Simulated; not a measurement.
Consider the following.

CsCl:
```cif
data_ClCs
_chemical_formula_sum 'Cs1 Cl1'
_space_group_name_H-M_alt 'P 1'
_space_group_IT_number 1
_cell_length_a 4.95440
_cell_length_b 4.95440
_cell_length_c 4.95440
_cell_angle_alpha 60.000
_cell_angle_beta 60.000
_cell_angle_gamma 60.000
loop_
_space_group_symop_operation_xyz
  'x, y, z'
loop_
_atom_site_label
_atom_site_type_symbol
_atom_site_fract_x
_atom_site_fract_y
_atom_site_fract_z
_atom_site_occupancy
Cs1 Cs 0.00000 0.00000 0.00000 1
Cl1 Cl 0.50000 0.50000 0.50000 1
```

This is the r²SCAN-relaxed structure.

Question: All from r²SCAN (plane waves, PAW), unless another level is named. Estimate the Bader charges.

Answer: Cs +0.86, Cl -0.86 e.

Space group Fm-3m (rock salt). The workflow started from a Materials Project entry (that database holds measured and hypothetical structures alike); the Crystallography Open Database files this formula in space group No. 225, but the cells were not matched. It is not the phase usual at ambient conditions (space group No. 221). The cell was relaxed with r²SCAN under the symmetry of its start; its stability against distortions is not shown here. Scalar-relativistic: spin–orbit coupling is off unless named, which matters more the heavier the elements.

Potentials: the later of the program's two PAW sets.
